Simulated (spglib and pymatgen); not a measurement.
TmTe has the cubic space group Fm-3m (No. 225), the rock salt structure, Pearson symbol cF8. Lattice parameters: a = b = c = 6.056 Å, α = β = γ = 90.00°. Tm on 4b is coordinated by 6 Te at 3.028 Å (octahedral). Te on 4a is coordinated by 6 Tm at 3.028 Å (octahedral). (Neighbours: up to the widest gap in distance over summed covalent radii, below 1.35, at either atom; cation-cation contacts left out.)

**Question.** Which lines does a powder of this crystal give with Cu Kα radiation (λ = 1.54184 Å)?

**Answer.** Simulated powder pattern, Cu Kα, λ = 1.54184 Å (kinematic, ideal powder, no thermal factors, no anomalous dispersion; the 30 strongest lines at most, above 1 %, up to 2θ = 90°):

| 2θ (°) | d (Å) | I/Imax (%) | hkl |
|---|---|---|---|
| 25.48 | 3.496 | 4.7 | (111) |
| 29.50 | 3.028 | 100 | (200) |
| 42.21 | 2.141 | 77 | (220) |
| 49.95 | 1.826 | 2.9 | (311) |
| 52.33 | 1.748 | 27 | (222) |
| 61.22 | 1.514 | 13 | (400) |
| 67.41 | 1.389 | 1.2 | (331) |
| 69.40 | 1.354 | 35 | (420) |
| 77.16 | 1.236 | 26 | (422) |

Structure: Materials Project mp-237, relaxed with DFT. Worked out with spglib and pymatgen to 0.01 Å.
